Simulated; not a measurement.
AgI:
```xyz
2
Lattice="0.0000 3.2250 3.2250 3.2250 0.0000 3.2250 3.2250 3.2250 0.0000" Properties=species:S:1:pos:R:3 pbc="T T T"
Ag     0.0000     0.0000     0.0000
I      1.6125     1.6125     1.6125
```

Relaxed with PBEsol.

Question: Give the optical modes at the zone centre with their infrared activity from DFPT, PBEsol in a plane-wave PAW code.

Answer: Transverse frequencies, without the LO–TO term; a row sums one degenerate level.

```json
[
 {"ω (cm⁻¹)": "107", "degeneracy": "3", "IR ((D/Å)²/amu)": "1.74", "activity": "IR", "symmetry": "T2"}
]
```

Question: How high does the top mode go among those that the LO–TO term moves?

Answer: 121 cm⁻¹ for q along x.

Space group F-43m (zinc blende). Symmetry was held in the PBEsol relaxation. The run is not spin-polarised. Scalar-relativistic: spin–orbit coupling is off unless named, which matters more the heavier the elements.

Potentials: the earlier of the program's two PAW sets. The files were generated under PBE; for other functionals the program regenerates the frozen cores, and for LDA and PBEsol the local potential too.
